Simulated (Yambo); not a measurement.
Yambo run on GaAlAs2 (space group R3m, No. 160). The wavefunctions are norm-conserving PBE (stringent potentials; Quantum ESPRESSO, 114 Ry, no spin-orbit coupling) ones on a 4×4×4 mesh (35 occupied bands); a = b = c = 6.937 Å, α = β = γ = 33.60°.

Yambo input:

```
rim_cut
gw0
dyson
el_el_corr
HF_and_locXC
ppa
em1d
RandQpts= 1000000
RandGvec= 1 Ry
EXXRLvcs= 114 Ry
VXCRLvcs= 456 Ry
Chimod= "HARTREE"
% BndsRnXp
 13 | 268 |
%
NGsBlkXp= 12 Ry
% LongDrXp
 1.0 | 1.0 | 1.0 |
%
PPAPntXp= 27.2114 eV
% GbndRnge
 1 | 268 |
%
GTermKind= "none"
DysSolver= "n"
ExtendOut
% QPkrange
 1 | 1 | 35 | 36 |
%
```

k points by index: 1 = Γ.

Resulting energies as the program prints them:

```
#    K-point    Band    Eo [eV]    E [eV]    E-Eo [eV]    Vxc [eV]    Vnlxc [eV]    Sc|Eo [eV]    Sc|E [eV]    dSc/dw|Eo [eV]    Re(Z)    Im(Z)
#
    1    35    0.000000    -0.523178    -0.523178    -13.76183    -15.46746    1.042204    1.182447    -7.293080    0.788631    -0.001470
    1    36    0.895831    1.098887    0.203056    -13.62234    -9.924258    -3.442603    -3.495025    -7.021590    0.794886    -0.001437
```
(The two width columns are left out.) Convergence of these settings isn't established.

Geometry relaxed with PBEsol.

The structure is a Materials Project entry; no match was found in the copy of COD used, and its stability was not checked.
